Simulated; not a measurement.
How far is this BC4 from the hull?

The calculation used an electronic-structure code, DFT PBE, scalar-relativistic, plane waves, PAW. All cells share a 420 eV cutoff and Γ-centred k meshes spaced at most about 0.3 Å⁻¹ (about 0.25 or finer for metals, 2π included). No spin polarisation.

Formation energies are uncorrected and refer to the elements' standard structures at the same level.

Temperature and zero-point effects are left out. No dispersion correction is applied, so the spacing and binding between layers, chains or molecules are poorly described (BC4 C2/m). In BC4 C2/m an odd number of electrons in the primitive cell allows no gap without spin; a larger cell or a magnetic state could open one. The reference form of C is held partly by dispersion forces, which this level lacks.

The competitors are the elements and 3 reference phases of this chemical system (from databases or known types: B13C2, B4C, B6C), relaxed at the same level; other known phases may be missing.

The candidate was reached from: 4-, 5-connected net, elements by coordination.

```cif
data_structure
_symmetry_space_group_name_H-M 'P 1'
_symmetry_Int_Tables_number 1
_cell_length_a 4.9109
_cell_length_b 4.9109
_cell_length_c 3.9366
_cell_angle_alpha 95.130
_cell_angle_beta 95.130
_cell_angle_gamma 119.132
_cell_volume 81.63
loop_
_atom_site_label
_atom_site_type_symbol
_atom_site_fract_x
_atom_site_fract_y
_atom_site_fract_z
_atom_site_occupancy
B1 B 0.50000 0.50000 0.00000 1
C1 C 0.12601 0.12601 0.53382 1
C2 C 0.87399 0.87399 0.46618 1
C3 C 0.58974 0.58974 0.37411 1
C4 C 0.41026 0.41026 0.62589 1
```

Question: Where does it stand against these competitors?

Answer: Not stable. Its formation energy is 0.873 eV/atom. The lowest competing mixture at this composition is this:

```json
{"phase": "C", "space group": "-", "source": "element", "share of atoms": "0.7500", "ΔE_f (eV/atom)": "-0.0002"}
{"phase": "B4C", "space group": "Cm (No. 8)", "source": "Materials Project", "share of atoms": "0.2500", "ΔE_f (eV/atom)": "-0.100"}
```

The lowest database cell of C (-0.0002) lies slightly below the reference, hence the non-zero entry.

The mixture lies at -0.025 eV/atom, and the candidate lies 0.90 eV/atom above it. The candidate matches no cell in the subsets of the Crystallography Open Database and the Materials Project at hand. The margin is far too high for a likely synthesis. It holds C–C chains (shortest 1.23 Å).
